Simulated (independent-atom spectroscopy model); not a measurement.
# Microprobe k-ratios of Zr₄Pd₂O

Material: Zr₄Pd₂O, density 8.06 g/cm³ (from a DFT-relaxed cell). k-ratios are calculated against notional pure-element standards by Monte Carlo with 8000 tracks; absorption is included, secondary fluorescence is not, and H to Be give no line. Absorption of lines under 1 keV comes from tables that are poor there, so their k-ratios are uncertain by tens of per cent; lines near an edge of the matrix are ill-defined too.

Beam 5 keV at normal incidence, take-off angle 40°.

```csv
line,mass share (%),k-ratio,k / mass fraction,escaping fraction,mean depth (nm)
Zr Lα,61.5,0.608,0.99,0.97,29
Pd Lα,35.8,0.331,0.92,0.96,23
O Kα,2.7,0.0234,0.87,0.54,39
```

Run: 0.26 s of CPU time on 1 thread of Intel(R) Xeon(R) Processor @ 2.60GHz (shared host), peak memory 0.87 GiB. The time includes the standards where they had not yet been cached.
